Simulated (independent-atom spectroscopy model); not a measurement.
**X-ray reflectivity of Hf / SiC**

Simulated: specular X-ray reflectivity by Parratt recursion with Névot-Croce roughness and Henke factors; no beam divergence or background; θ is the grazing angle of incidence, not 2θ. Photon energy 8047.8 eV; layers from the top.

```
layer  density (g/cm³)  thickness (nm)  roughness of its top (nm)
   Hf             12.8            6.66                       0.22
  SiC             3.21       substrate                       0.36
```

```
θ (°)  log₁₀ R
  0.1    -0.02
 0.15    -0.03
  0.2    -0.04
 0.25    -0.05
  0.3    -0.12
 0.35    -0.20
  0.4    -0.29
 0.45    -0.42
  0.5    -0.59
 0.55    -0.80
  0.6    -1.06
 0.65    -1.40
  0.7    -1.82
 0.75    -2.38
  0.8    -2.88
 0.85    -2.69
  0.9    -2.42
 0.95    -2.29
    1    -2.25
 1.05    -2.27
  1.1    -2.35
 1.15    -2.47
  1.2    -2.65
 1.25    -2.89
  1.3    -3.21
 1.35    -3.61
  1.4    -3.91
 1.45    -3.77
  1.5    -3.52
 1.55    -3.36
  1.6    -3.27
 1.65    -3.24
  1.7    -3.26
 1.75    -3.33
  1.8    -3.44
 1.85    -3.61
  1.9    -3.83
 1.95    -4.10
    2    -4.40
 2.05    -4.53
```

The reflectivity stays below one half from 0.45° on. Away from its ends the grid shows 2 minima deeper than 0.02 in log₁₀ R, and log₁₀ R is -4.5 at 2.05°.
